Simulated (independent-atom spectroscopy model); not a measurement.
Calculated: angle-resolved photoelectron peak ratio of a uniform film on a substrate, with effective attenuation lengths from TPP-2M inelastic mean free paths (nominal band gaps) corrected for elastic scattering by the single-scattering albedo, Dirac-Hartree-Slater cross sections, magic-angle geometry in the dipole approximation. Angles are from the surface normal. Film BaTiO₃ (5.56 g/cm³) on InP (4.81 g/cm³), photon energy 1486.7 eV, peaks Ba 3d5/2 (film) and In 3d5/2 (substrate).

Attenuation lengths: 1.22 nm for the film peak in the film, 1.69 nm for the substrate peak in the film and 1.98 nm in the substrate.

Problem. The model is R = R∞·[1 − exp(−d/(L_f cos θ))]/exp(−d/(L_s cos θ)), with L_f and L_s the lengths of the film and substrate peaks in the film, and R∞ = 0.8650 the ratio of the two bulk signals. How thick is the film?

| emission angle (°) | film/substrate ratio |
| --- | --- |
| 0 | 83.2 |
| 10 | 89.3 |
| 20 | 112 |
| 30 | 169 |

Solution. d = 7.7 nm. At normal emission 1 − exp(−d/L_f) = 0.998 and exp(−d/L_s) = 0.0104, which gives R ≈ 83.2.
